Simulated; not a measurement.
**CdI2-type AcBi2**

Level of theory: DFT, PBE, scalar-relativistic, no spin polarisation; plane waves to 600 eV with PAW datasets, Γ-centred 8×8×4 mesh, 0.05 eV Gaussian smearing. The datasets are the program's generated set soft_2.

```
Ac Bi
1.0
     5.47035    0.00000    0.00000
    -2.73517    4.73746    0.00000
     0.00000    0.00000    5.69790
Ac Bi
1 2
Direct
  0.00000 0.00000 0.00000
  0.33333 0.66667 0.30701
  0.66667 0.33333 0.69299
```

The start was a prototype's sites filled with these elements, not a measured cell.

The pressure at this geometry is -4.4 GPa.

Problem. Which orbitals carry the states at the Fermi level, and how many states are there?

Solution. Within 0.1 eV of it: Bi 6p 69 %, Ac 6d 22 % (shares among the projected shells; no valence p shell of Ac is among them). The density of states at the Fermi level is about 4.8 states/eV per cell, averaged over 0.3 eV.

Density of states (tetrahedra, averaged over 0.5 eV; states/eV per cell of 3 atoms; energy in eV from the Fermi level; projections on Löwdin-orthogonalised atomic orbitals, summed over sites):

| E | total | Bi 6p | Ac 6d | Ac 7s | Ac 5f | Bi 6s |
| --- | --- | --- | --- | --- | --- | --- |
| -2.60 | 2.76 | 1.89 | 0.28 | 0.46 | 0.06 | 0.03 |
| -2.10 | 3.44 | 2.61 | 0.53 | 0.16 | 0.06 | 0.04 |
| -1.60 | 5.34 | 4.00 | 1.06 | 0.07 | 0.13 | 0.03 |
| -1.10 | 1.02 | 0.68 | 0.21 | 0.06 | 0.04 | 0.02 |
| -0.60 | 2.91 | 1.93 | 0.55 | 0.21 | 0.11 | 0.06 |
| -0.10 | 4.23 | 2.86 | 0.94 | 0.09 | 0.16 | 0.09 |
| 0.40 | 3.70 | 2.76 | 0.51 | 0.06 | 0.19 | 0.07 |
| 0.90 | 0.93 | 0.51 | 0.30 | 0.03 | 0.04 | 0.01 |
| 1.40 | 2.09 | 0.20 | 1.57 | 0.15 | 0.09 | 0.02 |
| 1.90 | 2.98 | 0.29 | 2.22 | 0.17 | 0.17 | 0.02 |
| 2.40 | 5.79 | 0.52 | 4.68 | 0.16 | 0.27 | 0.02 |
| 2.90 | 1.85 | 0.24 | 1.09 | 0.08 | 0.24 | 0.05 |

With 51 valence electrons in the calculation's cell and no magnetic order, the bands, two electrons each, can't all be full or empty: band theory demands a metal. A formal count (Ac³⁺, Bi³⁻) falls 3 electrons a formula unit short of closing the anions' shells, so the anion bands keep holes, which fits the metal found.

Spin–orbit coupling, which matters for such heavy elements, is left out.

The PBE single point behind this (3 atoms in its input) took 80 s on 2 threads (processor not recorded). The program was a development build.
